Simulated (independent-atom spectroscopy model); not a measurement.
# RbNiF₃: X-ray fluorescence

Material: RbNiF₃, density 4.767 g/cm³ (from a DFT-relaxed cell). Calculated with the Sherman equation for a thick sample under monochromatic light: primary fluorescence only, ideal detector. Only a fixed set of main lines is modelled (Kα, Kβ; from Sc Lℓ, Lη, Lα, Lβ1-4,6,15, Lγ1-3; from Gd Mα and Mβ, which are rough), and Siegbahn partners within 80 eV are merged at their weighted mean. Lines under 1 keV or 0.3 % are left out.

Conditions: 40 keV photons, incidence 60°, take-off 40° from the surface.

| energy (keV) | assignment | relative intensity | depth (μm) |
| --- | --- | --- | --- |
| 7.472 | Ni Kα1,2 | 12.1 | 17 |
| 8.265 | Ni Kβ1,3 | 2.1 | 22 |
| 13.375 | Rb Kα1,2 | 100.0 | 30 |
| 14.958 | Rb Kβ1,3 | 20.5 | 40 |
| 15.185 | Rb Kβ2 | 2.4 | 42 |

The depth is the 1/e sampling depth of each line in this geometry.

No peak is listed for F: its lines are not excited, lie outside the range or fall under the cut.
